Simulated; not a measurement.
Question: Free-standing sheets of C, buckled pentagonal (penta-graphene)-type layer and Bi, P-4m2 layer (a hypothetical square array of Bi₄ tetrahedra) are relaxed with r²SCAN+D4 (plane waves, PAW). Aligned at the vacuum level, what band offsets and what type of junction result?

Answer: C: VBM -6.41, CBM -4.02 eV; Bi: VBM -4.63, CBM -3.05 eV. Valence offset 1.78 eV (Bi higher), conduction offset 0.96 eV (C lower): type II (staggered).

Natural alignment of Kohn–Sham levels: no interface dipole, strain or quasiparticle shift.

All cells were relaxed under the symmetry of their starts (and spin orders); stability against distortions was not tested throughout. Scalar-relativistic: spin–orbit coupling is off unless named, which matters more the heavier the elements. Constructed layers (a layer type filled with these elements): C, buckled pentagonal (penta-graphene)-type layer; Bi, P-4m2 layer.

Potentials: the later of the program's two PAW sets.

Edges and masses are those of Kohn–Sham bands, whose gap is no quasiparticle gap.
